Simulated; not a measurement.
Data:

AlIr:
Space group Fm-3m (No. 225); a = b = c = 5.0067 Å, α = β = γ = 90.00°

| atom | site | symmetry | x | y | z |
|---|---|---|---|---|---|
| Ir | 4a | m-3m | 0.0000 | 0.0000 | 0.0000 |
| Al | 4b | m-3m | 0.5000 | 0.5000 | 0.5000 |
(The calculation used a cell of 2 atoms; values per cell refer to that cell.)

This is the r²SCAN-relaxed structure.

All from the unnamed program at the r²SCAN level (PAW), unless another level is named. Give the HSE06 gap on the r²SCAN cell.

0.09 eV (a hybrid on a coarse mesh can open a false gap in a semimetal).

And the formation energy from the elements (no fitted shifts)?

-0.038 eV/atom.

Predict the gap with spin–orbit coupling.

about 0.14 eV on the mesh and path.

The start of the workflow was typed in or built on a structure type; neither database checked (COD, Materials Project) lists it. Its standing as an ambient phase is unchecked. Symmetry was held in the r²SCAN relaxation. At this level the phase is mechanically unstable. No spin polarisation was allowed. The references are the lowest solids computed at this level, not always the standard phases. Spin–orbit coupling is left out wherever it is not named.

Potentials: the earlier of the program's two PAW sets. The files were generated under PBE; for other functionals the program regenerates the frozen cores, and for LDA and PBEsol the local potential too.
